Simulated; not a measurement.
# VO2 (rutile), energy against volume

VO₂ (rutile)

```xyz
6
Lattice="4.5403 0.0000 0.0000 0.0000 4.5403 0.0000 0.0000 0.0000 2.8303" Properties=species:S:1:pos:R:3 pbc="T T T"
V      0.0000     0.0000     0.0000
V      2.2701     2.2701     1.4151
O      1.3635     1.3635     0.0000
O      3.6336     0.9067     1.4151
O      0.9067     3.6336     1.4151
O      3.1768     3.1768     0.0000
```

The volume is varied about the relaxed value V₀ at fixed cell shape. The atoms relax within the cell's symmetry.

Calculation: r2SCAN (plane waves to 500 eV, PAW, scalar-relativistic). k mesh 10×10×16 (Γ-centred), Fermi-Dirac smearing 0.05 eV. Energies are smeared free energies. Stress and pressure are positive under compression. With the shape held, the modulus is that of even scaling; a crystal free to change shape is softer. Relaxed VO2 ends ferromagnetic. This is a high-temperature form of VO2. VO2 is run spin-polarised and with no Hubbard U. VO2 was relaxed with its symmetry unable to fall. Other magnetic orders were not checked, so this need not be the ground state. ΔE is measured from the relaxed starting cell.

| V/V₀ | ΔE (kJ/mol of atoms) | P (GPa) | moment (μB/cell) |
|---|---|---|---|
| 0.940 | 3.0 | 17.9 | 2.00 |
| 0.952 | 1.8 | 13.8 | 2.00 |
| 0.964 | 1.0 | 9.9 | 2.00 |
| 0.976 | 0.4 | 6.4 | 2.00 |
| 0.988 | 0.1 | 3.1 | 2.00 |
| 1.000 | 0.0 | 0.0 | 2.00 |
| 1.012 | 0.1 | -2.8 | 2.00 |
| 1.024 | 0.4 | -5.4 | 2.00 |
| 1.036 | 0.9 | -7.8 | 2.00 |
| 1.048 | 1.5 | -9.9 | 2.00 |
| 1.060 | 2.2 | -11.8 | 2.00 |

Key numbers:

The pressure at the smallest volume is 17.9 GPa and the energy cost of the largest compression is 31 meV/atom. The energy cost of the largest expansion comes out as 23 meV/atom. The bulk modulus at fixed cell shape B₀ (third-order Birch-Murnaghan fit) is 243 GPa, the pressure derivative B₀′ (fit) is 5.8 and the equilibrium volume of the fit is 9.72 Å³/atom. The pressure for 5 % compression (fit) comes out as 14.5 GPa.

The 11 points together took about 70 core-minutes (a rough figure).

(A scan under strain: stresses follow from slopes of the energy per volume, elastic moduli from its curvatures.)
